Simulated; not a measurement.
Data:

TiTe2:
```
CELL_PARAMETERS angstrom
      6.76130     0.00000     0.00000
      0.00000     6.76130     0.00000
      0.00000     0.00000     3.76628
ATOMIC_POSITIONS crystal
  Ti 0.00000 0.00000 0.00000
  Ti 0.50000 0.50000 0.50000
  Te 0.29631 0.29631 0.00000
  Te 0.79631 0.20369 0.50000
  Te 0.20369 0.79631 0.50000
  Te 0.70369 0.70369 0.00000
```

This is the PBE-relaxed structure.

Question: All from PBE (plane waves, PAW), unless another level is named. Predict the electronic character.

Answer: metallic (no gap).

Question: And the formation energy from the elements (no fitted shifts)?

Answer: -0.58 eV/atom.

Question: Give the density of states at the Fermi level.

Answer: 0.28 states/eV per atom (mean over ±0.08 eV).

Space group P4_2/mnm (rutile). The cell is a constructed one: a structure type filled with these elements; neither database checked (COD, Materials Project) lists it. COD files the formula under space group No. 164, so this cell is another polymorph or a model. Whether it is the stable phase at ambient conditions was not checked. The cell was relaxed with PBE under the symmetry of its start; its stability against distortions is not shown here. No spin polarisation was allowed. The references are the lowest solids computed at this level, not always the standard phases. Spin–orbit coupling is left out wherever it is not named.

Potentials: the later of the program's two PAW sets.
